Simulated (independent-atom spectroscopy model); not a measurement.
# Cs₂NaCeCl₆: photoelectron survey

Material: Cs₂NaCeCl₆, density 3.106 g/cm³ (from a DFT-relaxed cell). Simulated survey. Each area is atoms × Dirac-Hartree-Slater cross section × dipole angular factor (unpolarised light) × TPP-2M mean free path, with flat transmission and tabulated elemental binding energies, so there are no chemical shifts. The TPP-2M gap parameter is set to 0, which shortens the paths if the solid is an insulator. Listed are full shells bound by more than 14 eV, with kinetic energy above 150 eV and area above 1 % of the strongest (a doublet is listed only if both partners pass the cuts on binding and kinetic energy, and then whole if its stronger partner passes 1 %); Auger lines and the 2s levels of N, O and F are left out, and shallow levels are bands in real solids.

Conditions: photon energy 1253.6 eV, 54.7° between source and analyser.

```
binding energy (eV)  assignment  relative intensity
               17.0    Ce 5p3/2                 1.7
               18.0       Cl 3s                 4.1
               19.8    Ce 5p1/2                0.82
               22.7       Cs 5s                 1.3
               63.5       Na 2s                 1.6
               77.5    Cs 4d5/2                23.4
               79.8    Cs 4d3/2                16.1
              109.0       Ce 4d                25.4
              161.3    Cs 4p3/2                16.2
              172.4    Cs 4p1/2                 7.8
              200.0    Cl 2p3/2                34.5
              202.0    Cl 2p1/2                17.7
              206.5    Ce 4p3/2                 9.2
              223.2    Ce 4p1/2                 4.3
              232.3       Cs 4s                 6.4
              270.0       Cl 2s                31.7
              291.0       Ce 4s                 3.5
              726.6    Cs 3d5/2               100.0
              740.5    Cs 3d3/2                67.4
              883.8    Ce 3d5/2                48.3
              902.4    Ce 3d3/2                32.0
             1003.0    Cs 3p3/2                24.4
             1070.8       Na 1s                 8.9
             1071.0    Cs 3p1/2                 9.0
```

Question: How do the shares of the listed intensity compare with the atomic fractions?

Answer: Cs: 54.9 % of the intensity, 20.0 % of the atoms; Ce: 25.2 % of the intensity, 10.0 % of the atoms; Cl: 17.7 % of the intensity, 60.0 % of the atoms; Na: 2.1 % of the intensity, 10.0 % of the atoms. Subshell cross sections and mean free paths differ from peak to peak.
